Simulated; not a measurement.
Data:

ZrW2:
Space group Fd-3m, origin choice 1 (No. 227); a = 7.654 Å, b = 7.654 Å, c = 7.654 Å, α = 90.00°, β = 90.00°, γ = 90.00°

```json
[
 {"atom": "Zr", "site": "8b", "symmetry": "-43m", "x": "0.5000", "y": "0.5000", "z": "0.5000"},
 {"atom": "W", "site": "16c", "symmetry": ".-3m", "x": "0.1250", "y": "0.1250", "z": "0.1250"}
]
```
(The calculation used a cell of 6 atoms; values per cell refer to that cell.)

This is the PBE-relaxed structure.

Q: All from PBE (plane waves, PAW), unless another level is named. Give the density of states at the Fermi level.

A: 0.44 states/eV per atom (mean over ±0.08 eV).

Q: And the formation energy from the elements (no fitted shifts)?

A: -14 kJ/mol of atoms.

The first step of the workflow began from a Materials Project structure, measured or hypothetical; the Crystallography Open Database files this formula in space group No. 227, but the cells were not matched. Its standing as an ambient phase is unchecked. The PBE relaxation kept the symmetry of its start; whether a distortion lowers the energy is not shown. No spin polarisation was allowed. The references are the lowest solids computed at this level, not always the standard phases. Spin–orbit coupling is left out wherever it is not named.

Potentials: the later of the program's two PAW sets.
